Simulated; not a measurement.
A generated cell, not matched to a known phase here, of Zn2O: Pn-3m, origin choice 1 (No. 224), cP6; a = b = c = 4.510 Å, α = β = γ = 90.00°; Zn 4c (0.750, 0.750, 0.750); O 2a (0.000, 0.000, 0.000). Level of theory: PBEsol (plane waves to 420 eV, PAW, scalar-relativistic). Element references, the lowest calculated here: Zn (P6₃/mmc), O (C2/m, ferromagnetic, forced by one molecule a cell; α-O2 is antiferromagnetic); gases are represented by their molecular solids.

Q: Predict the formation energy of this Pn-3m form of Zn2O from the elements from PBEsol.

A: -0.34 eV/atom.

Q: How does this cell stand against the other phases calculated?

A: It lies 0.64 eV/atom above their hull: Zn2O → ZnO + Zn (ZnO P6₃mc, Zn P6₃/mmc) releases that much. A lower structure of this composition may exist.

Hull of the energies calculated here, no anion corrections, zero temperature, no zero-point energy; an uncalculated phase could lie lower. Values are rounded to 0.01 eV/atom. Not shown to be the ambient phase of their composition (a lower form may be missing, and a cell relaxed within its start's symmetry can be a saddle point): Zn2O (Pn-3m). The compounds carry no spin polarisation.
